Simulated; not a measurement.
## Convex hull of Ni–I

The calculation used DFT PBE, scalar-relativistic, plane waves, PAW. Settings: cutoff 420 eV, Γ-centred meshes spaced at most about 0.3 Å⁻¹, and about 0.25 Å⁻¹ or finer for metals (2π included), Gaussian smearing. Spin is collinear in cells that carry moments; the others ran without spin or lost their moments.

Energies over the elements count from the elements' standard structures at the same level, with no fitted energy shifts.

These are static total energies at zero pressure. No dispersion correction is applied, so the spacing and binding between layers, chains or molecules are poorly described (NiI2 R-3m). These runs have no spin–orbit coupling, which can matter for I. Kohn–Sham gaps at this level usually fall short of measured ones. The missing spin–orbit coupling can work the other way here. In NiI3 Pm-3m an odd number of electrons in the primitive cell allows no gap without spin; a larger cell or a magnetic state could open one. A magnetic state wasn't ruled out in cells without spin, among them NiI P6_3mc, NiI3 Pm-3m. No Hubbard U is applied to the 3d shell of Ni. The reference form of I is held partly by dispersion forces, which this level lacks. Another magnetic order may lie lower.

Database cells and invented structures were relaxed alike (other known phases may be missing); the table has the lowest at each composition. Materials Project cells can be hypothetical.

```tsv
phase	lowest structure	reached from	V (Å³/atom)	ΔE_f (eV/atom)	above hull (eV/atom)	gap on mesh (eV)	sum of site moments (μB/atom)
Ni3I	Pm-3m (No. 221)	Cu3Au (L1_2) type (Pm-3m)	13.9	0.554	0.603	0.00	0.27
Ni2I	Fd-3m (No. 227)	cubic Laves (C15) type (Fd-3m)	16.3	0.779	0.843	0.00	0.40
NiI	P6_3mc (No. 186)	a Materials Project cell	24.7	0.147	0.244	0.00	-
NiI2	R-3m (No. 166)	a cell as deposited in COD	34.3	-0.129	0.000	0.34	0.58
NiI3	Pm-3m (No. 221)	ReO3 type (Pm-3m)	38.0	0.126	0.222	0.00	-
```

On the hull of the phases computed: NiI2.

NiI3 in this cell would release 222 meV/atom by parting into 25.0 % I + 75.0 % NiI2 (shares of atoms). NiI in this cell would release 244 meV/atom by parting into 25.0 % Ni + 75.0 % NiI2 (shares of atoms). Ni3I in this cell would release 0.60 eV/atom by parting into 62.5 % Ni + 37.5 % NiI2 (shares of atoms). Some types were kept out of the candidates beforehand, so the set may lack a known form.
